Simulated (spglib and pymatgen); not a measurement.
# VS2 in P-3m1

```cif
data_S2V
_chemical_formula_sum 'V1 S2'
_space_group_name_H-M_alt 'P-3m1'
_space_group_IT_number 164
_space_group_name_Hall '-P 3 2"'
_cell_length_a 3.26967
_cell_length_b 3.26967
_cell_length_c 5.93307
_cell_angle_alpha 90.000
_cell_angle_beta 90.000
_cell_angle_gamma 120.000
loop_
_atom_site_label
_atom_site_type_symbol
_atom_site_symmetry_multiplicity
_atom_site_Wyckoff_symbol
_atom_site_fract_x
_atom_site_fract_y
_atom_site_fract_z
_atom_site_occupancy
V1 V 1 a 0.00000 0.00000 0.00000 1
S1 S 2 d 0.33333 0.66667 0.23938 1
```

Question: How many optical modes are there at Γ, of which symmetry, and which show in IR and Raman spectra?

Answer: Point group -3m, 3 atoms in the primitive cell, 9 modes. Γ = A1g + Eg + 2A2u + 2Eu. Acoustic: A2u + Eu. IR active: A2u + Eu. Raman active: A1g + Eg. Silent: none. (Labels as in phonopy's character tables, standard setting.)

The structure is the DFT-relaxed one (GGA, GGA+U or r2SCAN) of Materials Project entry mp-9561. (spglib and pymatgen; tolerance 0.01 Å.)
